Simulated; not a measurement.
According to DFT-r²SCAN with PAW potentials, Li2ZrN2 in the trigonal phase (P-3m1; Li on 2d, Zr on 1a, N on 2d) relaxes to a = 3.279 Å, c = 5.428 Å. Li has 4 nearest neighbours from 2.09 Å (tetrahedral); Zr has 6 nearest neighbours from 2.25 Å (octahedral). Against the elements it lies at -1.31 eV/atom, with no fitted shifts.

It is gapped at this level: 2.12 eV (indirect). The valence maximum lies at Γ and the conduction minimum at L (3 equivalent valleys). The screened hybrid HSE06 puts the gap at 2.77 eV. Gap from r²SCAN with spin–orbit coupling: 2.11 eV. Electrons at the band edge weigh 0.34, 1.5, 3.6 mₑ (principal values).

The bulk modulus is 132 GPa. Bader charges are Li +0.85, Zr +2.30, N -2.00 e.

The workflow started from a Materials Project entry (that database holds measured and hypothetical structures alike); the Crystallography Open Database copy checked does not list it. Whether it is the stable phase at ambient conditions was not checked. The cell was relaxed with r²SCAN under the symmetry of its start; its stability against distortions is not shown here. No spin polarisation was allowed. The references are the lowest solids computed at this level, not always the standard phases (solids in place of the gases). Scalar-relativistic: spin–orbit coupling is off unless named, which matters more the heavier the elements.

Potentials: the later of the program's two PAW sets.
